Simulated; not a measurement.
Se:
```xyz
3
Lattice="3.7056 0.0000 0.0000 -1.8528 3.2091 0.0000 0.0000 0.0000 33.0000" Properties=species:S:1:pos:R:3 pbc="T T F"
Se     1.8528     1.0697    14.9357
Se     0.0000     0.0000    16.5000
Se     0.0000     2.1394    18.0643
```
Free-standing layer in the xy plane with vacuum along z and no interaction between images.

Relaxed with r²SCAN+D4. Special points in fractions of this cell's reciprocal vectors: Γ (0.000, 0.000, 0.000); M (0.500, 0.000, 0.000); K (0.333, 0.333, 0.000).

Task: List the band energies nearest the valence-band maximum at these points for r²SCAN+D4 in a plane-wave PAW code.

Result: In eV from the valence-band maximum; about four levels below and three above (degenerate sets whole), none deeper than 8.9 eV; points with the same levels are listed once.

```json
[
 {"k": "Γ", "below": "-2.83 -1.13 -0.58 -0.58", "above": "0.89 1.69 1.69"},
 {"k": "M", "below": "-4.24 -1.99 -1.26 -0.92", "above": "1.73 2.70 3.18"},
 {"k": "K", "below": "-5.50 -5.50 -1.60 -1.60 -0.66", "above": "2.66 2.66 3.09"}
]
```

Space group P-3m1 (α-tellurene (1T)-type). The layer was typed in or built on a layer type; whether it exists free-standing was not checked. The r²SCAN+D4 relaxation kept the symmetry of its start; whether a distortion lowers the energy is not shown. Scalar-relativistic: spin–orbit coupling is off unless named, which matters more the heavier the elements.

Potentials: the later of the program's two PAW sets.
